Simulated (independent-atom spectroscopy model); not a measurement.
## Mn₃B₈Mo₃: electron backscattering and penetration

Material: Mn₃B₈Mo₃, density 7.131 g/cm³ (from a DFT-relaxed cell). Monte Carlo simulation with 6000 electron tracks, free-atom Dirac elastic cross sections and the Joy-Luo stopping power; no straggling, secondaries or channelling.

Beam tilt 30° from the normal.

| beam (keV) | backscatter coefficient | mean exit energy / beam energy | depth holding 99 % of tracks (nm) | median deposition depth (nm) | radius holding 90 % of exits (nm) |
| --- | --- | --- | --- | --- | --- |
| 3 | 0.31 | 0.70 | 60 | 18 | 33 |
| 5 | 0.32 | 0.70 | 130 | 40 | 76 |
| 7 | 0.32 | 0.71 | 230 | 69 | 130 |

Run: 0.58 s of CPU time on 1 thread of Intel(R) Xeon(R) Processor @ 2.60GHz (shared host), peak memory 0.87 GiB.
